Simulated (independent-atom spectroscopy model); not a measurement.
Model calculation of the specular X-ray reflectivity by Parratt recursion with Névot-Croce roughness and Henke factors; no beam divergence or background; θ is the grazing angle of incidence, not 2θ. Photon energy 8047.8 eV (λ = 1.5406 Å).

Question: A film of W lies on GaAs (density 5.32 g/cm³, roughness 0.39 nm). What thickness, density and surface roughness give this curve?

(θ (°), log₁₀ R): (0.100, -0.01), (0.150, -0.02), (0.200, -0.03), (0.250, -0.04), (0.300, -0.05), (0.350, -0.07), (0.400, -0.09), (0.450, -0.12), (0.500, -0.20), (0.550, -0.58), (0.600, -0.83), (0.650, -1.21), (0.700, -1.63), (0.750, -1.36), (0.800, -1.87), (0.850, -2.32), (0.900, -1.84), (0.950, -2.05), (1.000, -3.04), (1.050, -2.48), (1.100, -2.28), (1.150, -2.69), (1.200, -3.75), (1.250, -2.80), (1.300, -2.70), (1.350, -3.21), (1.400, -4.24), (1.450, -3.17), (1.500, -3.08), (1.550, -3.61), (1.600, -4.85), (1.650, -3.55), (1.700, -3.44), (1.750, -3.92), (1.800, -5.80), (1.850, -3.95), (1.900, -3.79), (1.950, -4.18), (2.000, -6.23), (2.050, -4.37), (2.100, -4.13), (2.150, -4.43), (2.200, -5.70), (2.250, -4.81), (2.300, -4.47), (2.350, -4.68), (2.400, -5.55), (2.450, -5.25), (2.500, -4.83), (2.550, -4.94)

Answer: The curve was made with thickness 20.6 nm, density 17.7 g/cm³ and roughness 0.58 nm. In a fit the fringe spacing fixes the thickness, the fringe contrast, and the critical angle where the film's is the higher one, the density, and the decay at high angle the roughness. Three successive clear minima on this grid, from 2° to 2.4°, give λ/(2Δsin θ) ≈ 22 nm without a refraction correction.
